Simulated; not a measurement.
W₂ZrC₂O₂:
```xyz
7
Lattice="3.0043 0.0000 0.0000 -1.5021 2.6018 0.0000 0.0000 0.0000 42.0000" Properties=species:S:1:pos:R:3 pbc="T T F"
O      1.5021     0.8673    17.1016
W      0.0000     1.7345    18.2839
C      1.5021     0.8673    19.5434
Zr     0.0000     0.0000    21.0000
C      0.0000     1.7345    22.4566
W      1.5021     0.8673    23.7161
O      0.0000     1.7345    24.8984
```
The layer is periodic in x and y and isolated along z.

Relaxed with r²SCAN+D4. Special points in fractions of this cell's reciprocal vectors: Γ (0.000, 0.000, 0.000); M (0.500, 0.000, 0.000); K (0.333, 0.333, 0.000).

Q: List the band energies nearest the Fermi level at these points for DFT-r²SCAN+D4 with spin–orbit coupling with PAW potentials.

A: In eV from the Fermi level; about four levels below and three above (degenerate sets whole), none deeper than 8.9 eV; points with the same levels are listed once.

| k | below | above |
|---|---|---|
| Γ | -0.76 -0.76 -0.08 -0.08 | 0.14 0.14 0.77 0.77 |
| M | -2.39 -2.39 -1.23 -1.23 | 0.70 0.70 2.13 2.13 |
| K | -1.46 -1.46 -0.99 -0.99 | 0.86 0.86 0.88 0.88 |

Space group P-3m1 (ordered double-metal MXene-type). The layer was typed in or built on a layer type; whether it exists free-standing was not checked. The cell was relaxed with r²SCAN+D4 under the symmetry of its start; whether a distortion lowers the energy is not shown. No spin polarisation was allowed. No Hubbard U is applied. With spin–orbit coupling the bands leave a gap of 0.19 eV on the 18×18 k-mesh. The Fermi level lies inside this gap, where its exact place has no physical meaning.

Potentials: the later of the program's two PAW sets.
